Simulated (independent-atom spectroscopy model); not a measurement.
NbNiTe₅: electron backscattering and penetration

Material: NbNiTe₅, density 6.752 g/cm³ (from a DFT-relaxed cell). Monte Carlo simulation with 6000 electron tracks, free-atom Dirac elastic cross sections and the Joy-Luo stopping power; no straggling, secondaries or channelling.

Input settings:

```yaml
task: "sem"
elements: ["Nb", "Ni", "Te"]
counts: [1, 1, 5]
density: 6.752   # g/cm^3
beam_energy: [3, 30, 50]   # keV
tilt: 60   # deg
```

Beam tilt 60° from the normal.

```tsv
beam (keV)	backscatter coefficient	mean exit energy / beam energy	depth holding 99 % of tracks (nm)	median deposition depth (nm)	radius holding 90 % of exits (nm)
3	0.55	0.77	73	17	42
30	0.59	0.82	2500	690	1400
50	0.59	0.83	5900	1600	3200
```

Run: 1.8 s of CPU time on 1 thread of Intel(R) Xeon(R) Processor @ 2.60GHz (shared host), peak memory 0.87 GiB.
